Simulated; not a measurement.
Rh:
```yaml
crystal:
  lattice:
    - [0.00000, 1.89009, 1.89009]
    - [1.89009, 0.00000, 1.89009]
    - [1.89009, 1.89009, 0.00000]
  atoms:
    - { symbol: Rh, position: [0.00000, 0.00000, 0.00000] }
```

Relaxed with PBEsol. Special points in fractions of this cell's reciprocal vectors: Γ (0.000, 0.000, 0.000); X (0.500, 0.000, 0.500); U (0.625, 0.250, 0.625); K (0.375, 0.375, 0.750); L (0.500, 0.500, 0.500); W (0.500, 0.250, 0.750).

List the band energies nearest the Fermi level at these points for plane-wave PAW PBEsol.

In eV from the Fermi level; about four levels below and three above (degenerate sets whole), none deeper than 8.9 eV; … stands for higher levels left out; points with the same levels are listed once.

```csv
k,below,above
Γ,-8.19 -3.20 -3.20 -3.20 -1.03 -1.03,…
X,-6.54 -6.16,0.57 1.01 1.01
U,-5.71 -4.94 -2.16 -0.72,0.38 …
L,-6.33 -3.28 -3.28,0.59 0.59 …
W,-5.20 -3.95 -3.95 -1.25,1.02 …
```

Space group Fm-3m (fcc (Cu type)). The cell was relaxed with PBEsol under the symmetry of its start. No spin polarisation was allowed. Scalar-relativistic: spin–orbit coupling is off unless named, which matters more the heavier the elements.

Potentials: the earlier of the program's two PAW sets. The files were generated under PBE; for other functionals the program regenerates the frozen cores, and for LDA and PBEsol the local potential too.
